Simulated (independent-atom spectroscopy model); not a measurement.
## Electron-excited X-ray lines of H₄BrN

Material: H₄BrN, density 2.318 g/cm³ (from a cell in the Crystallography Open Database). Calculated thin-foil intensities (RBEB ionisation, xraylib yields and rates) for an ideal detector. Only a fixed set of main lines is modelled (Kα, Kβ; from Sc Lℓ, Lη, Lα, Lβ1-4,6,15, Lγ1-3; from Gd Mα and Mβ, which are rough), and Siegbahn partners within 80 eV are merged at their weighted mean. Lines under 0.5 % are left out.

Conditions: 200 keV beam, spectrum up to 40 keV.

| energy (keV) | assignment | relative intensity |
| --- | --- | --- |
| 0.392 | N Kα1,2 | 43.0 |
| 1.293 | Br Lℓ | 4.3 |
| 1.339 | Br Lη | 1.6 |
| 1.481 | Br Lα1,2 | 100.0 |
| 1.523 | Br Lβ6 | 0.50 |
| 1.526 | Br Lβ1 | 43.0 |
| 1.598 | Br Lβ3,4 | 5.8 |
| 11.908 | Br Kα1,2 | 70.2 |
| 13.290 | Br Kβ1,3 | 10.7 |
| 13.469 | Br Kβ2 | 0.81 |

Question: How do the shares of the listed intensity compare with the atomic fractions?

Answer: Br: 84.6 % of the intensity, 16.7 % of the atoms; N: 15.4 % of the intensity, 16.7 % of the atoms. Ionisation cross sections and fluorescence yields differ from line to line. No peak is listed for H (not excited, outside the range or under the cut).
